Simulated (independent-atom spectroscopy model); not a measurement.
Calculated thin-foil intensities (RBEB ionisation, xraylib yields and rates) for an ideal detector. Only a fixed set of main lines is modelled (Kα, Kβ; from Sc Lℓ, Lη, Lα, Lβ1-4,6,15, Lγ1-3; from Gd Mα and Mβ, which are rough), and Siegbahn partners within 80 eV are merged at their weighted mean. Lines under 0.5 % are left out. Conditions: 120 keV beam, spectrum up to 10 keV.

**Question.** Every element of the compound shows at least one peak. Which elements are present, and in what ratio?

| energy (keV) | relative intensity |
| --- | --- |
| 0.525 | 100.0 |
| 1.041 | 68.1 |
| 2.307 | 43.8 |
| 2.464 | 2.7 |

In this model the signal per atom, relative to the largest, is 0.570 for the peak at 0.525, 0.777 for the peak at 1.041, 1.00 for the peak at 2.307.

**Answer.** Na₂SO₄. Assignments: 0.525 O Kα1,2, 1.041 Na Kα1,2, 2.307 S Kα1,2, 2.464 S Kβ1,3. Intensity over signal per atom gives O 100.0/0.570 ≈ 180, Na 68.1/0.777 ≈ 88, S 43.8/1.00 ≈ 44, in the ratio 4 : 2 : 1.
